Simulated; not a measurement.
Input file for the program:

Input:
```yaml
crystal:
  lattice:
    - [-1.2632563368, 1.2632563368, 4.3140217849]
    - [1.2632563368, -1.2632563368, 4.3140217849]
    - [1.2632563368, 1.2632563368, -4.3140217849]
  atoms:
    - { symbol: C, position: [0.4138007155, 0.4138007155, 0.0] }
    - { symbol: C, position: [0.1638007155, 0.6638007155, 0.5] }
    - { symbol: C, position: [0.3361992845, 0.8361992845, 0.5] }
    - { symbol: C, position: [0.5861992845, 0.5861992845, 0.0] }
kpoints:
  mp_grid: { grid: [22, 22, 22] }
hamiltonian:
  xc: r2scan
  pseudopotentials: { paw: { folder: ./paw }, kind: paw }
scf:
  occupations: { method: gaussian, width: 0.05 }
relax:
  f_tol: 0.002
  max_steps: 60
  cell: { stress_tol: 0.03 }
output: { eigenvalues: true }
```

Output (shortened):

```
basis.fft_grid_basis auto: the FFT boxes are laid along the combinations [[1, 0, 1], [0, 1, 1], [0, 0, 1]] of the cell's own vectors, 2.527, 2.527 and 4.669 Å …
Pseudopotential: C, paw, valence charge 4
Functional definition: r2SCAN
Crystal: 4 atoms, lattice volume = 27.538 Å³
Basis set: ecut = 500 eV, 723 PW (Γ), FFT grids on a1+a3, a2+a3, a3, exchange–correlation on 80×80×144 points (64 copies of the dense FFT grid, shifted against one another)
Bands: 12, of which v1, the nominal top of the filled ones, is band 8 counted from 1 (7 counted from 0)
Symmetry: 16 space group operations
Space group: I41/amd (ITA 141), of the structure as read, at distance tolerance 3.0e-5 Å
k-points: 834 of 10648
SCF iter   1: F=—  HF=-1005.322392 eV  |F-HF|=—  |Δ(HF+E_count)|=         —  Δρ=1.30e-1  dr2=3.49e0  dr2_τ=9.75e-1  ethr=3.10e-3  ⟨swp⟩=5.8  Hψ=56094  notcnv=0
preconditioner: auto → none
SCF iter   2: F=—  HF=-1004.556876 eV  |F-HF|=—  |Δ(HF+E_count)|=   7.66e-1  Δρ=7.74e-2  dr2=1.32e0  dr2_τ=2.03e-2  ethr=3.10e-3  ⟨swp⟩=2.9  Hψ=26013  notcnv=0  defer=135
SCF iter   3: F=—  HF=-1004.235819 eV  |F-HF|=—  |Δ(HF+E_count)|=   3.21e-1  Δρ=5.91e-3  dr2=5.11e-3  dr2_τ=3.93e-4  ethr=3.10e-3  ⟨swp⟩=2.3  Hψ=20102  notcnv=0  defer=135
SCF iter   4: F=—  HF=-1004.242961 eV  |F-HF|=—  |Δ(HF+E_count)|=   7.14e-3  Δρ=9.22e-4  dr2=1.59e-4  dr2_τ=3.19e-5  ethr=3.20e-5  ⟨swp⟩=2.5  Hψ=25547  notcnv=0  defer=149
SCF iter   5: F=—  HF=-1004.242899 eV  |F-HF|=—  |Δ(HF+E_count)|=   6.18e-5  Δρ=1.26e-4  dr2=1.65e-6  dr2_τ=1.04e-7  ethr=9.96e-7  ⟨swp⟩=2.5  Hψ=16223  notcnv=0  defer=149
SCF iter   6: F=—  HF=-1004.242899 eV  |F-HF|=—  |Δ(HF+E_count)|=   1.87e-7  Δρ=5.06e-6  dr2=4.09e-9  dr2_τ=5.38e-10  ethr=6.25e-10  ⟨swp⟩=7.4  Hψ=57880  notcnv=0
SCF iter   7: F=-1004.242899 eV  HF=-1004.242899 eV  |F-HF|=1.18e-11  |Δ(HF+E_count)|=   2.70e-9  Δρ=1.01e-6  dr2=1.68e-10  dr2_τ=2.02e-11  ethr=2.55e-11  ⟨swp⟩=1.9  Hψ=32658  notcnv=0
SCF 1 converged in 7 iterations: F = -1004.242899 eV  dr2 = 1.68e-10
relax step   1: F+E_penalty+E_count = -1004.24289906 eV  Δ(F+E_penalty+E_count) = +0.000e0 eV  max|allowed force component| = 1.523e-2 eV/Å  Δτ_max = 0.0000 Å  P = +0.132 GPa  Ω = 27.538 Å³  (7 SCF iters, dr2 threshold 1.00e-7 eV, accepted)
Crystal: 4 atoms, lattice volume = 27.561 Å³
iter 1 solved again at ethr=1.08e-7 eV; its pass at ethr=3.10e-3 eV (dr2=1.73e-5 eV) is discarded
SCF iter   1: F=—  HF=-1004.243048 eV  |F-HF|=—  |Δ(HF+E_count)|=         —  Δρ=3.18e-4  dr2=1.68e-5  dr2_τ=9.59e-6  ethr=1.08e-7  ⟨swp⟩=2.7  Hψ=80861  notcnv=0
preconditioner: auto → none
SCF iter   2: F=—  HF=-1004.243059 eV  |F-HF|=—  |Δ(HF+E_count)|=   1.17e-5  Δρ=1.35e-4  dr2=2.58e-6  dr2_τ=6.80e-8  ethr=1.05e-7  ⟨swp⟩=2.3  Hψ=16786  notcnv=0
SCF iter   3: F=-1004.243060 eV  HF=-1004.243060 eV  |F-HF|=1.97e-8  |Δ(HF+E_count)|=   1.08e-7  Δρ=1.66e-5  dr2=2.31e-8  dr2_τ=2.30e-9  ethr=2.50e-9  ⟨swp⟩=6.0  Hψ=54153  notcnv=0
SCF 2 converged in 3 iterations: F = -1004.243060 eV  dr2 = 2.31e-8
relax step   2: F+E_penalty+E_count = -1004.24305962 eV  Δ(F+E_penalty+E_count) = -1.606e-4 eV  max|allowed force component| = 1.671e-2 eV/Å  Δτ_max = 0.0002 Å  P = -0.016 GPa  Ω = 27.561 Å³  energy of the carried Pulay correction = -6.253e-6 eV  (3 SCF …
Crystal: 4 atoms, lattice volume = 27.560 Å³
iter 1 solved again at ethr=2.34e-9 eV; its pass at ethr=3.10e-3 eV (dr2=3.74e-7 eV) is discarded
SCF iter   1: F=—  HF=-1004.243065 eV  |F-HF|=—  |Δ(HF+E_count)|=         —  Δρ=5.30e-5  dr2=3.36e-7  dr2_τ=4.71e-7  ethr=2.34e-9  ⟨swp⟩=2.4  Hψ=80799  notcnv=0
preconditioner: auto → none
SCF iter   2: F=—  HF=-1004.243065 eV  |F-HF|=—  |Δ(HF+E_count)|=   6.77e-8  Δρ=2.45e-5  dr2=6.00e-8  dr2_τ=2.20e-9  ethr=2.10e-9  ⟨swp⟩=2.0  Hψ=15725  notcnv=0
SCF iter   3: F=-1004.243065 eV  HF=-1004.243065 eV  |F-HF|=4.81e-10  |Δ(HF+E_count)|=   1.88e-8  Δρ=2.50e-6  dr2=5.72e-10  dr2_τ=7.23e-11  ethr=2.30e-10  ⟨swp⟩=4.9  Hψ=35562  notcnv=0
SCF 3 converged in 3 iterations: F = -1004.243065 eV  dr2 = 5.72e-10
relax step   3: F+E_penalty+E_count = -1004.24306470 eV  Δ(F+E_penalty+E_count) = -5.083e-6 eV  max|allowed force component| = 8.794e-3 eV/Å  Δτ_max = 0.0001 Å  P = -0.007 GPa  Ω = 27.560 Å³  energy of the carried Pulay correction = -6.157e-6 eV  (3 SCF …
Crystal: 4 atoms, lattice volume = 27.560 Å³
iter 1 solved again at ethr=1.66e-9 eV; its pass at ethr=3.10e-3 eV (dr2=2.65e-7 eV) is discarded
SCF iter   1: F=—  HF=-1004.243067 eV  |F-HF|=—  |Δ(HF+E_count)|=         —  Δρ=3.87e-5  dr2=2.15e-7  dr2_τ=4.36e-7  ethr=1.66e-9  ⟨swp⟩=2.7  Hψ=81896  notcnv=0
preconditioner: auto → none
SCF iter   2: F=—  HF=-1004.243067 eV  |F-HF|=—  |Δ(HF+E_count)|=   3.52e-8  Δρ=1.71e-5  dr2=3.46e-8  dr2_τ=6.66e-10  ethr=1.34e-9  ⟨swp⟩=2.0  Hψ=16124  notcnv=0
SCF iter   3: F=-1004.243067 eV  HF=-1004.243067 eV  |F-HF|=1.96e-10  |Δ(HF+E_count)|=  4.45e-10  Δρ=1.69e-6  dr2=2.91e-10  dr2_τ=3.54e-11  ethr=3.02e-11  ⟨swp⟩=3.0  Hψ=42412  notcnv=0
SCF 4 converged in 3 iterations: F = -1004.243067 eV  dr2 = 2.91e-10
relax step   4: F+E_penalty+E_count = -1004.24306658 eV  Δ(F+E_penalty+E_count) = -1.881e-6 eV  max|allowed force component| = 8.536e-5 eV/Å  Δτ_max = 0.0001 Å  P = -0.002 GPa  Ω = 27.560 Å³  energy of the carried Pulay correction = -5.993e-6 eV  (3 SCF …
Crystal: 4 atoms, lattice volume = 27.560 Å³
iter 1 solved again at ethr=4.39e-8 eV; its pass at ethr=3.10e-3 eV (dr2=7.03e-6 eV) is discarded
SCF iter   1: F=—  HF=-1004.243072 eV  |F-HF|=—  |Δ(HF+E_count)|=         —  Δρ=2.92e-6  dr2=4.07e-10  dr2_τ=7.32e-10  ethr=4.39e-8  ⟨swp⟩=4.2  Hψ=89360  notcnv=0
preconditioner: auto → none
SCF iter   2: F=—  HF=-1004.243072 eV  |F-HF|=—  |Δ(HF+E_count)|=   1.09e-7  Δρ=1.48e-6  dr2=1.01e-10  dr2_τ=3.96e-11  ethr=2.54e-12  ⟨swp⟩=3.2  Hψ=21711  notcnv=0
SCF iter   3: F=-1004.243072 eV  HF=-1004.243072 eV  |F-HF|=1.02e-12  |Δ(HF+E_count)|=  3.80e-10  Δρ=1.97e-7  dr2=5.22e-12  dr2_τ=1.59e-12  ethr=1.00e-12  ⟨swp⟩=4.9  Hψ=51659  notcnv=0
SCF 5 converged in 3 iterations: F = -1004.243072 eV  dr2 = 5.22e-12
relax step   5: F+E_penalty+E_count = -1004.24307211 eV  Δ(F+E_penalty+E_count) = -5.529e-6 eV  max|allowed force component| = 9.195e-5 eV/Å  Δτ_max = 0.0000 Å  P = -0.002 GPa  Ω = 27.560 Å³  stress off target by 4.72e-3 GPa  SCF on the basis re-selected at …
basis re-selected at this cell: Δ(F+E_penalty+E_count) = -5.529e-6 eV, ΔP =  0.000 GPa vs the last step
the relaxation is at rest under the 16 symmetry operations that the run kept from its start: a minimum is not shown …
SCF converged after 3 iterations
Stability not checked: this state was not tested for a lower state beside it, because too few of the mixer's solves of this state at the end of the SCF gave a …
Free energy (F): -1004.243072 eV
Harris-Foulkes:  -1004.243072 eV  (|F-HF|=1.02e-12)
Internal energy: -1004.242544 eV  (E = F + TS)
E sigma→0 (E₀):  -1004.242808 eV
Entropy (-TS):   -0.000528 eV (-0.132 meV/atom)
Fermi energy:    10.456893 eV
--- Per-component energies (eV) ---
  E_band       = 12.382111
  E_kinetic    = 353.005356
  E_local      = -335.625941  (includes V_loc(G=0)·N_el)
  E_nonlocal   = 92.175302
  E_hartree    = 86.924667
  E_xc         = -184.624756
  E_vxc        = -253.956412  (∫ρ·V_xc dr)
  E_paw        = -405.993897  (= ΣΔE_a)
  E_vpaw       = -30.807575  (= ΣTr[D̂ρ^β])
  E_aug_tail   = 0.000009  (compensation charges beyond the density's cutoff)
  E_vtau       = 13.742004  (kinetic-family band-sum trace: ∫τ·v_τ [+ j·A + Jᵃ·Aᵃ] dr)
  E_ewald      = -610.004189
  E_core_change = -0.099096  (= ΣΔE_core)
  E_smearing   = -0.000528  (= −TS)
  E_closure    = 0.000000  (closes the sum)
  Σ components = -1004.243072   (vs F -1004.243072, Δ=0.00e0)
  [band-id]    e_kinetic+e_local+e_nonlocal+2·e_hartree+e_vxc+e_vpaw+e_augmentation_tail+e_vtau = 12.382077   (vs E_band 12.382111, Δ=-3.38e-5)
--- Forces (eV/Å), atoms counted from 1 ---
  atom   1  C      0.00000000     0.00000000     0.00009195
  atom   2  C      0.00000000     0.00000000     0.00009195
  atom   3  C      0.00000000     0.00000000    -0.00009195
  atom   4  C      0.00000000     0.00000000    -0.00009195
  max |Σ_I F_I| component: 2.78e-17 eV/Å
--- Stress (GPa, compression-positive) ---
       -0.004723       0.000000       0.000000
        0.000000      -0.004723       0.000000
        0.000000       0.000000       0.003801
  P = ⅓ Tr σ = -0.0019 GPa (-0.019 kbar)
--- Band table (eV; the first three rows and the last of 834) ---
  k-point 0: bands = ["-11.0740", "-5.7878", "-3.8591", "4.1190", "4.1190", "7.6864", "8.3311", "8.3311", "15.6990", "17.5731", "19.5732", "19.9115"]
  k-point 1: bands = ["-11.0048", "-5.7325", "-3.8065", "3.9506", "3.9708", "7.5137", "8.1692", "8.3258", "15.9341", "17.7985", "19.4612", "19.6687"]
  k-point 2: bands = ["-10.7983", "-5.5691", "-3.6524", "3.4919", "3.5632", "7.0830", "7.7378", "8.2590", "16.5704", "18.2889", "19.0437", "19.1677"]
  k-point 833: bands = ["-9.5156", "-9.5156", "2.2310", "2.2310", "3.7726", "3.7726", "9.5026", "9.5026", "16.6136", "16.6136", "17.1429", "17.1429"]
--- Relaxed structure (4 steps of the walk, 4 accepted, 1 SCFs on fresh bases) ---
  F+E_penalty+E_count = -1004.24307211 eV   max|allowed force component| = 9.195e-5 eV/Å   (the final SCF, on the basis selected at the relaxed cell)
  cell:  # Å, volume = 27.5599 Å³
    - [-1.2643405451462162, 1.2643405451462162, 4.310117351725085]
    - [1.2643405451462162, -1.2643405451462162, 4.310117351725085]
    - [1.2643405451462162, 1.2643405451462162, -4.310117351725085]
  atoms:
    - { symbol: C, position: [0.41379520748000714, 0.41379520748000714, 0.0] }
    - { symbol: C, position: [0.16379520748000714, 0.6637952074800071, 0.5] }
    - { symbol: C, position: [0.3362047925199928, 0.8362047925199929, 0.49999999999999994] }
    - { symbol: C, position: [0.5862047925199929, 0.5862047925199929, 0.0] }
```

Cost: around 2.2 core-minutes (rough) on shared cores.

Space group I4_1/amd. This is a hypothetical carbon network in which every atom has three neighbours; its starting cell was typed in or built on a structure type. It is neither graphite (space group No. 194) nor diamond (No. 227). The r²SCAN relaxation kept the symmetry of its start; whether a distortion lowers the energy is not shown.

Potentials: the earlier of the program's two PAW sets. The files were generated under PBE; for other functionals the program regenerates the frozen cores, and for LDA and PBEsol the local potential too.

The program is a plane-wave DFT code.
